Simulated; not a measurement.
# Two inputs for CdSe with potassium replacing Cd

This input was run with an electronic-structure code:

```yaml
crystal:
  lattice:
    - [8.6, 0.0, 0.0]
    - [-4.3, 7.4478184726, 0.0]
    - [0.0, 0.0, 14.04]
  atoms:
    - { symbol: K, position: [0.1666666666, 0.3333333334, 0.0], spin: 1.0 }
    - { symbol: Cd, position: [0.1666666666, 0.3333333334, 0.5] }
    - { symbol: Cd, position: [0.1666666666, 0.8333333334, 0.0] }
    - { symbol: Cd, position: [0.1666666666, 0.8333333334, 0.5] }
    - { symbol: Cd, position: [0.6666666666, 0.3333333334, 0.0] }
    - { symbol: Cd, position: [0.6666666666, 0.3333333334, 0.5] }
    - { symbol: Cd, position: [0.6666666666, 0.8333333334, 0.0] }
    - { symbol: Cd, position: [0.6666666666, 0.8333333334, 0.5] }
    - { symbol: Cd, position: [0.3333333334, 0.1666666666, 0.25] }
    - { symbol: Cd, position: [0.3333333334, 0.1666666666, 0.75] }
    - { symbol: Cd, position: [0.3333333334, 0.6666666666, 0.25] }
    - { symbol: Cd, position: [0.3333333334, 0.6666666666, 0.75] }
    - { symbol: Cd, position: [0.8333333334, 0.1666666666, 0.25] }
    - { symbol: Cd, position: [0.8333333334, 0.1666666666, 0.75] }
    - { symbol: Cd, position: [0.8333333334, 0.6666666666, 0.25] }
    - { symbol: Cd, position: [0.8333333334, 0.6666666666, 0.75] }
    - { symbol: Se, position: [0.1666666666, 0.3333333334, 0.1925] }
    - { symbol: Se, position: [0.1666666666, 0.3333333334, 0.6925] }
    - { symbol: Se, position: [0.1666666666, 0.8333333334, 0.1925] }
    - { symbol: Se, position: [0.1666666666, 0.8333333334, 0.6925] }
    - { symbol: Se, position: [0.6666666666, 0.3333333334, 0.1925] }
    - { symbol: Se, position: [0.6666666666, 0.3333333334, 0.6925] }
    - { symbol: Se, position: [0.6666666666, 0.8333333334, 0.1925] }
    - { symbol: Se, position: [0.6666666666, 0.8333333334, 0.6925] }
    - { symbol: Se, position: [0.3333333334, 0.1666666666, 0.4425] }
    - { symbol: Se, position: [0.3333333334, 0.1666666666, 0.9425] }
    - { symbol: Se, position: [0.3333333334, 0.6666666666, 0.4425] }
    - { symbol: Se, position: [0.3333333334, 0.6666666666, 0.9425] }
    - { symbol: Se, position: [0.8333333334, 0.1666666666, 0.4425] }
    - { symbol: Se, position: [0.8333333334, 0.1666666666, 0.9425] }
    - { symbol: Se, position: [0.8333333334, 0.6666666666, 0.4425] }
    - { symbol: Se, position: [0.8333333334, 0.6666666666, 0.9425] }
magnetization:
  spin_polarized: true
kpoints:
  mp_grid: { grid: [3, 3, 2] }
scf:
  occupations: { method: tetrahedron_uncorrected }
  lower_state_search: light
hamiltonian:
  xc: pbe
  pseudopotentials: { kind: paw }
output:
  forces: true
  stress: true
  populations: true
  efg: { quadrupole_moments_barn: { K: 0.0603 }, contact_densities: true }
```

```sh
dft run input.yaml --threads 4 --pin off --max-ram 10240MiB --backend cpu --events-out ev --progress --plain --runs-dir out
```

It converged. Of its output the block on the nuclei alone is shown, without the SCF iterations, energies, forces and stress (one atom of each set, the first 14 sets):

```
--- PAW observables at the nuclei: V_zz in 10²¹ V/m², potentials from the cell's mean, atoms counted from 1 ---
  atom   1  K  V_zz =    -0.607341   η = 0.0000   by run symmetry: allowed   C_q = -0.8855 MHz
            electrostatic potential = -2068.576591 V   contact ρ = 34772.198957 e/Å³   contact ρ_s (e/Å³): all electrons -0.017296, valence +0.006260
  atom   2  Cd V_zz =    +3.118101   η = 0.0000   by run symmetry: allowed
            electrostatic potential = -7704.021422 V   contact ρ = 1035910.441058 e/Å³   contact ρ_s (e/Å³): all electrons -0.088972, valence -0.084968
  atom   3  Cd V_zz =    +2.969382   η = 0.4779   by run symmetry: allowed
            electrostatic potential = -7704.103910 V   contact ρ = 1035910.907844 e/Å³   contact ρ_s (e/Å³): all electrons -0.560087, valence -0.534793
  atom   4  Cd V_zz =    +3.006120   η = 0.0059   by run symmetry: allowed
            electrostatic potential = -7704.029137 V   contact ρ = 1035910.728128 e/Å³   contact ρ_s (e/Å³): all electrons -0.077177, valence -0.073391
  atom   9  Cd V_zz =    +3.440241   η = 0.4759   by run symmetry: allowed
            electrostatic potential = -7704.145464 V   contact ρ = 1035910.870181 e/Å³   contact ρ_s (e/Å³): all electrons -0.075029, valence -0.070984
  atom  10  Cd V_zz =    +2.233331   η = 0.0809   by run symmetry: allowed
            electrostatic potential = -7704.028278 V   contact ρ = 1035910.510207 e/Å³   contact ρ_s (e/Å³): all electrons -0.275555, valence -0.261044
  atom  15  Cd V_zz =    +3.156143   η = 0.0000   by run symmetry: allowed
            electrostatic potential = -7704.056378 V   contact ρ = 1035910.727400 e/Å³   contact ρ_s (e/Å³): all electrons -0.062699, valence -0.060084
  atom  16  Cd V_zz =    +2.814390   η = 0.0000   by run symmetry: allowed
            electrostatic potential = -7704.007983 V   contact ρ = 1035910.532230 e/Å³   contact ρ_s (e/Å³): all electrons -0.108589, valence -0.103445
  atom  17  Se V_zz =   -19.667315   η = 0.0000   by run symmetry: allowed
            electrostatic potential = -4710.271127 V   contact ρ = 262876.788174 e/Å³   contact ρ_s (e/Å³): all electrons -0.025939, valence -0.050388
  atom  18  Se V_zz =    -2.541697   η = 0.0000   by run symmetry: allowed
            electrostatic potential = -4709.593399 V   contact ρ = 262877.053833 e/Å³   contact ρ_s (e/Å³): all electrons -0.037502, valence -0.071672
  atom  19  Se V_zz =    -1.698802   η = 0.4956   by run symmetry: allowed
            electrostatic potential = -4709.713659 V   contact ρ = 262876.551199 e/Å³   contact ρ_s (e/Å³): all electrons -0.022111, valence -0.031251
  atom  20  Se V_zz =    -2.487523   η = 0.6529   by run symmetry: allowed
            electrostatic potential = -4709.644527 V   contact ρ = 262876.719789 e/Å³   contact ρ_s (e/Å³): all electrons -0.027056, valence -0.054503
  atom  25  Se V_zz =    -2.436756   η = 0.1211   by run symmetry: allowed
            electrostatic potential = -4709.683134 V   contact ρ = 262876.690785 e/Å³   contact ρ_s (e/Å³): all electrons -0.010688, valence -0.024447
  atom  26  Se V_zz =   -10.461646   η = 0.3763   by run symmetry: allowed
            electrostatic potential = -4710.020967 V   contact ρ = 262879.794424 e/Å³   contact ρ_s (e/Å³): all electrons -0.070152, valence -0.274473
```

Q: Can these gradients be trusted, and how do they compare with a run on standard settings?

A: As results of these settings, within the limits told below. Against the standard input the change is `scf.lower_state_search`: not typed → light; `scf.occupations.width`: 0.01 → not typed; `scf.occupations.method`: fermi_dirac → tetrahedron_uncorrected. A site carries the number of its first atom; V_zz in 10²¹ V/m².

| site | atom | V_zz standard | η standard | V_zz here | η here |
| --- | --- | --- | --- | --- | --- |
| K | 1 | -0.45 | 0.00 | -0.61 | 0.00 |
| Cd3 | 3 | 3.08 | 0.43 | 2.97 | 0.48 |
| Cd9 | 9 | 3.41 | 0.52 | 3.44 | 0.48 |
| Cd10 | 10 | 2.09 | 0.10 | 2.23 | 0.08 |
| Se17 | 17 | -20.9 | 0.00 | -19.67 | 0.00 |
| Se18 | 18 | -2.61 | 0.00 | -2.54 | 0.00 |
| Se19 | 19 | -1.90 | 0.46 | -1.70 | 0.50 |
| Se20 | 20 | -2.63 | 0.54 | -2.49 | 0.65 |
| Se25 | 25 | -2.74 | 0.12 | -2.44 | 0.12 |
| Se26 | 26 | -11.86 | 0.34 | -10.46 | 0.38 |
| Se31 | 31 | -1.85 | 0.00 | -1.77 | 0.00 |
| Se32 | 32 | -1.66 | 0.00 | -1.58 | 0.00 |

The largest change of V_zz is on Se26, from -11.86 to -10.46. In per cent, |V_zz| changes by -4 to +7 on Cd, -12 to -2 on Se (all sites that start above 2). The table leaves out 4 of the 16 sites, with |V_zz| up to 3.16; their tensors move by 0.05 at most along any direction. The statements above cover all sites. The absolute magnetisation of the cell goes from 0.7 to 0.9 μB. SCF iterations: 22 and 21. New warnings: band table not solved further.

On the reference run: The defect repeats with the cell of 32 atoms, so it feels its images: sites between two images don't show the values beside a lone defect, and zeros or small values of η there can come from the images' arrangement. Cd and Se carry a gradient in the pure host already, so the values there aren't the defect's effect alone. The defect cell has no gap above 0.1 eV on its mesh, so the values can hang on the smearing and the k-mesh. Without spin–orbit coupling (the program notes it for Cd) the gradients can shift by some per cent, and by up to a factor of two as the program warns. The run lost most of its start moments on K; a state with other moments may lie lower. The neighbours have not yet relaxed around the defect (largest force 2.2 eV/Å), and relaxing can change the values around it severalfold.

Run times: of two timed runs behind this (inputs of 32 atoms), the shorter took 4.6 min of wall time and the longer 4.9 min, on 4 threads of Arm Neoverse V2. The machines were shared, so the times are rough. The program was a development build.
